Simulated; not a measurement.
Relaxed SiS₂ (SiS2 type, space group Ibam):

```
SiS2
1.0
   -3.19356     5.56298     2.79607
    3.19356    -5.56298     2.79607
    3.19356     5.56298    -2.79607
S Si
4 2
Direct
  0.89640   0.81906   0.71546
  0.39640   0.68094   0.07735
  0.60360   0.31906   0.92265
  0.10360   0.18094   0.28454
  0.75000   0.75000   0.00000
  0.25000   0.25000   0.00000
```

Scan: atom 1 (S, nearest neighbour Si at 2.149 Å; its periodic images, 5.6 Å or more away, move with it) is displaced towards the nearest neighbour, direction (0.538, 0.536, -0.651) in Cartesian axes, by s. The other atoms stay.

The numbers are results of PBE (plane waves to 420 eV, PAW, scalar-relativistic), not measurements. k mesh 6×6×6 (Γ-centred), Fermi-Dirac smearing 0.05 eV. Energies are smeared free energies. SiS2 was relaxed with its symmetry unable to fall. The PAW data are the program's earlier set. This is the known chain structure of SiS2, but PBE without a dispersion correction barely binds the chains to each other, so the relaxed cell is far larger than the real one. The zero of ΔE is the undisplaced structure.

| s (Å) | ΔE (meV/cell) |
|---|---|
| -0.430 | 887 |
| -0.344 | 617 |
| -0.258 | withheld |
| -0.172 | 185 |
| -0.086 | 51 |
| 0.000 | 0 |
| 0.086 | 63 |
| 0.172 | 286 |
| 0.258 | 728 |
| 0.344 | 1477 |
| 0.430 | 2652 |

Question: Fit a polynomial form (powers 2, 3, 4) to the given rows and predict ΔE at s = -0.258.

Answer: Least squares on the 10 given rows: ΔE = (7503)·s² + (10970)·s³ + (11200)·s⁴, in meV/cell with s in Å; root-mean-square residual 9.7 meV/cell. At -0.258 the fit gives 361 meV/cell; the calculation gives 380 meV/cell, so the interpolation is off by -19 (-5.0 %). The quadratic term alone would give 499 meV/cell.

(For displaced atoms, the force is minus the slope of the energy, and its curvature is a force constant, which sets phonon frequencies.)
